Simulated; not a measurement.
Deforming LiPt

```
CELL_PARAMETERS angstrom
2.72800 0.00000 0.00000
-1.36400 2.36252 0.00000
0.00000 0.00000 4.22600
ATOMIC_POSITIONS crystal
Li 0.00000 0.00000 0.50000
Pt 0.66667 0.33333 0.00000
```

Atoms are numbered in the order listed.

The cell is COD entry 1523302, as deposited and not checked against the literature; nothing was relaxed.

Spin polarisation is left out, and whether a magnetic state lies lower isn't shown here.

No spin–orbit coupling, which matters for the heavy atoms here.

Computed with an electronic-structure code, DFT, PBE, all-electron LAPW, scalar-relativistic.

Sampling and basis: a Γ-centred 17×17×10 k mesh, Fermi–Dirac smearing of 0.03 eV, basis error target 0.5 meV/atom, no spin polarisation.

The unchanged cell is at 3.39 GPa, so energy changes include a term −P ΔV where the volume moves.

In a metal, stresses and small energies carry noise from the k mesh.

x, y and z are the Cartesian axes of the cell as listed; fractional coordinates follow a strain, and an engineering shear is twice the off-diagonal strain component.

Problem. With this change (z strained by -1.5 % at fixed volume), what becomes of the energy and stress?

Solution. Energy change under 1 meV/atom; stress change (xx, yy, zz, yz, xz, xy) -2.41, -2.41, 1.84, 0.00, 0.00, 0.00 GPa, compression positive.

Problem. With this change (x and y strained by -1.5 %, z held), what becomes of the energy and stress?

Solution. Energy change +20 meV/atom; stress change (xx, yy, zz, yz, xz, xy) 7.41, 7.41, 1.40, 0.00, 0.00, 0.00 GPa, compression positive.

Cost: 3 timed runs behind this (inputs of 2 atoms) took 95 s to 2.6 min of wall time each, on one thread of Arm Neoverse N1 (where recorded). Launch command: `dft run input.yaml --threads 1 --pin off --max-ram 2048MiB --backend cpu --events-out ev --progress --plain --runs-dir out`. Some hosts were shared with other jobs. The program was a development build.
